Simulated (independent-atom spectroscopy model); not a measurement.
Simulated: angle-resolved photoelectron peak ratio of a uniform film on a substrate, with effective attenuation lengths from TPP-2M inelastic mean free paths (nominal band gaps) corrected for elastic scattering by the single-scattering albedo, Dirac-Hartree-Slater cross sections, magic-angle geometry in the dipole approximation. Angles are from the surface normal. Film Al₂O₃ (3.92 g/cm³) on GaAs (5.32 g/cm³), photon energy 1486.7 eV, peaks O 1s (film) and Ga 2p3/2 (substrate).

Attenuation lengths: 2.06 nm for the film peak in the film, 0.931 nm for the substrate peak in the film and 0.826 nm in the substrate.

Question: The model is R = R∞·[1 − exp(−d/(L_f cos θ))]/exp(−d/(L_s cos θ)), with L_f and L_s the lengths of the film and substrate peaks in the film, and R∞ = 1.071 the ratio of the two bulk signals. How thick is the film?

```csv
emission angle (°),film/substrate ratio
0,0.362
10,0.369
20,0.395
30,0.444
40,0.533
45,0.602
50,0.701
55,0.847
```

Answer: d = 0.47 nm. At normal emission 1 − exp(−d/L_f) = 0.204 and exp(−d/L_s) = 0.604, which gives R ≈ 0.362.
